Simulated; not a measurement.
hypothetical Bi2Te3 (space group P-3m1)

```
Bi2Te3
1.0
    8.70380     0.00000     0.00000
   -2.17595     3.76886     0.00000
    0.00000     0.00000    10.56989
Bi Te
4 6
Direct
  0.16667   0.66667   0.19177
  0.66667   0.66667   0.19177
  0.33333   0.33333   0.80823
  0.83333   0.33333   0.80823
  0.00000   0.00000   0.00000
  0.50000   0.00000   0.00000
  0.16667   0.66667   0.64464
  0.66667   0.66667   0.64464
  0.33333   0.33333   0.35536
  0.83333   0.33333   0.35536
```

A phonon eigenvector at M = (0.5, 0.0, 0.0) is frozen into this cell: atom i moves by Q times the vector below, so Q is the largest atomic displacement, in Å. The cell is held. (q is in reciprocal vectors of the primitive cell; the cell shown is doubled to hold the pattern.)

```tsv
atom	x	y	z
Bi1	-0.500	0.866	0.000
Bi2	0.500	-0.866	0.000
Bi3	-0.500	0.866	0.000
Bi4	0.500	-0.866	0.000
Te7	-0.469	0.813	0.000
Te8	0.469	-0.813	0.000
Te9	-0.469	0.813	0.000
Te10	0.469	-0.813	0.000
```

Atoms not listed stay in place.

Calculation: PBEsol (plane waves to 420 eV, PAW, scalar-relativistic). k mesh 9×9×3 (Γ-centred), Fermi-Dirac smearing 0.05 eV. The energy includes the smearing's −TS. Bi2Te3 was placed on the given prototype; in this space group it isn't among the measured cells at hand, so it is a hypothetical phase, unless it forms under other conditions; the measured ambient cells at hand have space group No. 166. Bi2Te3 was relaxed with its symmetry unable to fall. Spin-orbit coupling is left out, though Bi and Te are heavy. ΔE is measured from the undisplaced structure.

```
Q (Å)   ΔE (meV/cell)
------  -------------
-0.100           55.8
-0.067           24.8
-0.033            6.2
0.000             0.0
0.033             6.2
0.067            24.8
0.100            55.8
```

Problem. Which DFPT wavenumber at M = (0.5, 0.0, 0.0) belongs to this mode?
(A) 82 cm⁻¹
(B) 67 cm⁻¹
(C) 49 cm⁻¹
(D) 31 cm⁻¹

Solution. C, 49 cm⁻¹. The curvature of the scan gives 49 cm⁻¹

(A displaced cell: forces are minus the slopes of the energy, force constants its curvatures, and phonons follow from these.)
